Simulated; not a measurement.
The relaxed structure here is a generated cell of P: the first start was made by placing the elements on the sites of a structure type, and the end was not matched to a known phase here, so it may be hypothetical. Known forms of P include space group No. 64.

A relaxed structure of P. Computed with PBEsol (plane waves to 420 eV, PAW, scalar-relativistic).

```xyz
8
Lattice="-3.2525 3.2525 3.2525 3.2525 -3.2525 3.2525 3.2525 3.2525 -3.2525" Properties=species:S:1:pos:R:3 pbc="T T T"
P      0.9621     0.9621     0.9621
P     -0.9621     2.2904     0.9621
P      2.2904     0.9621    -0.9621
P      0.9621    -0.9621     2.2904
P      2.2904     2.2904     2.2904
P      0.9621     4.2145    -0.9621
P      4.2145    -0.9621     0.9621
P     -0.9621     0.9621     4.2145
```

Q: Determine the symmetry and give the standard cell with its independent sites.

A: Space group Ia-3 (No. 206); a = b = c = 6.5049 Å, α = β = γ = 90.00°

```csv
atom,site,symmetry,x,y,z
P,16c,.3.,0.1479,0.1479,0.1479
```

This is the AFLOW prototype A_cI16_206_c (as in Si).

Q: Give the shortest distances between elements (the closest pairs, up to four, under 3.6 Å).

A: P–P 2.30 Å.

```json
{
  "volume_per_atom": "17.20 Å³",
  "density": "2.99 g/cm³",
  "band_gap": "no gap (metallic)",
  "Density of states at the Fermi level": "about 0.68 states/eV/atom (0.05 eV Fermi–Dirac broadening, 10×10×10 k-mesh)"
}
```

No spin polarisation in the result.

The run could not lower the symmetry of its start; a shaken copy of this end point relaxes with PBEsol to P1 (No. 1), 0.26 eV/atom lower.
